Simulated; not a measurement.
Calculated with an electronic-structure code: IrAu$_{2}$, settings compared

The command:

```bash
dft run input.yaml --threads 1 --pin off --max-ram 2560MiB --backend cpu --events-out ev --progress --plain --runs-dir out
```

The input file (plane waves):

```yaml
crystal:
  lattice:
    - [-2.919604, 2.919604, 2.569304]
    - [2.919604, -2.919604, 2.569304]
    - [2.919604, 2.919604, -2.569304]
  atoms:
    - { symbol: Ir, position: [0.25, 0.25, 0.0] }
    - { symbol: Ir, position: [0.75, 0.75, 0.0] }
    - { symbol: Au, position: [0.658, 0.158, 0.816] }
    - { symbol: Au, position: [0.158, 0.342, 0.5] }
    - { symbol: Au, position: [0.342, 0.842, 0.184] }
    - { symbol: Au, position: [0.842, 0.658, 0.5] }
  symmetry: { tolerance: 0.0003 }
kpoints:
  mp_grid: { grid: [5, 5, 5], shift: [0, 0, 0] }
magnetization:
  spin_polarized: false
scf:
  occupations: { method: fermi_dirac, width: 0.0717 }
hamiltonian:
  pseudopotentials: { kind: paw }
  xc: pbe
basis:
  ecutwfc: 420
output:
  forces: true
  stress: true
  eigenvalues: true
relax:
  max_steps: 40
  cell: {}
```

Origin of the cell: a known structure type with other elements, at an estimated volume, so it need not be a known compound.

Output of this run (shortened):

```
SCF iter   1: F=—  HF=-76462.068775 eV  Δρ=1.34e-2  dr2=7.51e-2  defer=26
SCF iter   2: F=—  HF=-76462.060959 eV  Δρ=7.08e-3  dr2=2.02e-2  defer=45
SCF iter   3: F=—  HF=-76462.058564 eV  Δρ=7.19e-4  dr2=2.11e-4  defer=45
SCF iter   4: F=—  HF=-76462.058595 eV  Δρ=1.21e-4  dr2=1.08e-5  defer=45
SCF iter   5: F=—  HF=-76462.058582 eV  Δρ=3.32e-5  dr2=1.08e-6  defer=45
SCF iter   6: F=-76462.058582 eV  HF=-76462.058582 eV  Δρ=7.13e-6  dr2=4.29e-8
relax step   1: F+E_penalty+E_count = -76462.058582 eV  Δ(F+E_penalty+E_count) = +0.000e0 eV  max|allowed force component| = 3.674e-1 eV/Å  Δτ_max = 0.0000 Å  P = +61.414 GPa  Ω = 87.604 Å³ […]
relax step   2: F+E_penalty+E_count = -76464.861997 eV  Δ(F+E_penalty+E_count) = -2.803e0 eV  max|allowed force component| = 9.312e-2 eV/Å  Δτ_max = 0.0065 Å  P = +14.761 GPa  Ω = 100.218 Å³ […]
relax step   3: F+E_penalty+E_count = -76465.232383 eV  Δ(F+E_penalty+E_count) = -3.704e-1 eV  max|allowed force component| = 8.488e-2 eV/Å  Δτ_max = 0.0099 Å  P = +4.477 GPa  Ω = 105.011 Å³ […]
relax step   4: F+E_penalty+E_count = -76465.346776 eV  Δ(F+E_penalty+E_count) = -1.144e-1 eV  max|allowed force component| = 1.478e-2 eV/Å  Δτ_max = 0.0243 Å  P = +1.192 GPa  Ω = 107.244 Å³ […]
relax step   5: F+E_penalty+E_count = -76465.367297 eV  Δ(F+E_penalty+E_count) = -2.052e-2 eV  max|allowed force component| = 4.469e-2 eV/Å  Δτ_max = 0.0002 Å  P = +0.077 GPa  Ω = 108.035 Å³ […]
relax step   6: F+E_penalty+E_count = -76465.369914 eV  Δ(F+E_penalty+E_count) = -2.617e-3 eV  max|allowed force component| = 3.358e-2 eV/Å  Δτ_max = 0.0094 Å  P = -0.077 GPa  Ω = 107.992 Å³ […]
relax step   7: F+E_penalty+E_count = -76465.372222 eV  Δ(F+E_penalty+E_count) = -2.308e-3 eV  max|allowed force component| = 1.957e-5 eV/Å  Δτ_max = 0.0185 Å  P = +0.038 GPa  Ω = 107.657 Å³ […]
relax step   8: F+E_penalty+E_count = -76465.405438 eV  Δ(F+E_penalty+E_count) = -3.322e-2 eV  max|allowed force component| = 9.971e-6 eV/Å  Δτ_max = 0.0000 Å  P = +0.720 GPa  Ω = 107.657 Å³  stress off target by 1.01e0 GPa […]
relax step   9: F+E_penalty+E_count = -76465.409093 eV  Δ(F+E_penalty+E_count) = -3.656e-3 eV  max|allowed force component| = 4.353e-4 eV/Å  Δτ_max = 0.0037 Å  P = +0.112 GPa  Ω = 108.120 Å³ […]
relax step  10: F+E_penalty+E_count = -76465.409201 eV  Δ(F+E_penalty+E_count) = -1.080e-4 eV  max|allowed force component| = 6.973e-4 eV/Å  Δτ_max = 0.0011 Å  P = -0.016 GPa  Ω = 108.223 Å³ […]
relax step  11: F+E_penalty+E_count = -76465.409321 eV  Δ(F+E_penalty+E_count) = -1.195e-4 eV  max|allowed force component| = 7.094e-4 eV/Å  Δτ_max = 0.0000 Å  P = -0.020 GPa  Ω = 108.223 Å³  stress off target by 2.39e-2 GPa […]
SCF 11 converged in 9 iterations: F = -76465.409321 eV  dr2 = 7.24e-17
basis re-selected at this cell: Δ(F+E_penalty+E_count) = -1.195e-4 eV, ΔP = -0.004 GPa vs the last step (what re-selecting the basis moved, of the pressure what is left beyond the Pulay corre […]
SCF converged after 9 iterations
Free energy (F): -76465.409321 eV
Harris-Foulkes:  -76465.409321 eV  (|F-HF|=1.46e-11)
Internal energy: -76465.336570 eV  (E = F + TS)
E sigma→0 (E₀):  -76465.372946 eV
Entropy (-TS):   -0.072751 eV (-12.125 meV/atom)
Fermi energy:    18.950927 eV
--- Per-component energies (eV) ---
  E_band       = -1300.171057
  E_kinetic    = 3660.231683
  E_local      = -10205.460345  (includes V_loc(G=0)·N_el)
  E_nonlocal   = 444.172992
  E_hartree    = 4203.457009
  E_xc         = -1444.010207
  E_vxc        = -1695.635041  (∫ρ·V_xc dr)
  E_paw        = -57273.869518  (= ΣΔE_a)
  E_vpaw       = -1910.400149  (= ΣTr[D̂ρ^β])
  E_aug_tail   = 0.005786  (compensation charges beyond the density's cutoff)
  E_ewald      = -15849.863969
  E_smearing   = -0.072751  (= −TS)
  Σ components = -76465.409321   (vs F -76465.409321, Δ=0.00e0)
--- Forces (eV/Å), atoms counted from 1 ---
  atom   1  Ir    -0.000000    -0.000000    -0.000000
  atom   2  Ir    -0.000000     0.000000     0.000000
  atom   3  Au     0.000709     0.000709     0.000000
  atom   4  Au    -0.000709     0.000709     0.000000
  atom   5  Au    -0.000709    -0.000709     0.000000
  atom   6  Au     0.000709    -0.000709     0.000000
  max |Σ_I F_I| component: 3.47e-18 eV/Å
--- Stress (GPa, compression-positive) ---
       -0.023904       0.000000      -0.000000
        0.000000      -0.023904      -0.000000
       -0.000000      -0.000000      -0.011628
  P = ⅓ Tr σ = -0.0198 GPa (-0.198 kbar)
--- Relaxed structure (9 steps of the walk, 9 accepted, 2 SCFs on fresh bases) ---
  F+E_penalty+E_count = -76465.409321 eV   max|allowed force component| = 7.094e-4 eV/Å   (the final SCF, on the basis selected at the relaxed cell)
  cell:  # Å, volume = 108.2228 Å³
    - [-3.273513, 3.273513, 2.524821]
    - [3.273513, -3.273513, 2.524821]
    - [3.273513, 3.273513, -2.524821]
  atoms:
    - { symbol: Ir, position: [0.25, 0.25, 0.0] }
    - { symbol: Ir, position: [0.750000, 0.750000, 0.0] }
    - { symbol: Au, position: [0.657436, 0.157436, 0.814871] }
    - { symbol: Au, position: [0.157436, 0.342564, 0.500000] }
    - { symbol: Au, position: [0.342564, 0.842564, 0.185129] }
    - { symbol: Au, position: [0.842564, 0.657436, 0.500000] }
```

The same input was run again with these changes:

1. `hamiltonian.xc` pbe → rpbe; `magnetization` { spin_polarized: false } → { spin_polarized: true } (starts: flip); typed moments: none
2. `basis.ecutrho_ratio` default → 12
3. `kpoints.mp_grid.grid` [5, 5, 5] → [5, 4, 6]; `scf.max_iter` default → 50

| run | end | SCF iterations | volume (Å³/atom) | max force component (eV/Å) | moment (μB) | ΔE(σ→0) (meV/atom) |
| --- | --- | --- | --- | --- | --- | --- |
| base | converged | 72 | 18.04 | 0.001 | – | 0 |
| 1 | converged | 90 | 18.51 | 0.000 | 0.00 | – |
| 2 | converged | 72 | 18.04 | 0.001 | – | 0.08 |
| 3 | relaxation steps ran out | 262 | – | – | – | – |

Energies are compared only where functional, datasets, charge and starting cell are the same.

Caveats of the base run: no moments, though an odd count or open d shells may carry them; no spin-orbit coupling, though heavy elements are present; the k mesh is coarse if the cell is a metal; the relaxation held the start's symmetry, so the end may be a saddle point.

Run 1: forces of this functional can be a tenth off on datasets made under PBE; spin is on but no moment was typed.

The base run took 37 s of wall time on 1 CPU thread(s) of a shared host, from the program's own first density.
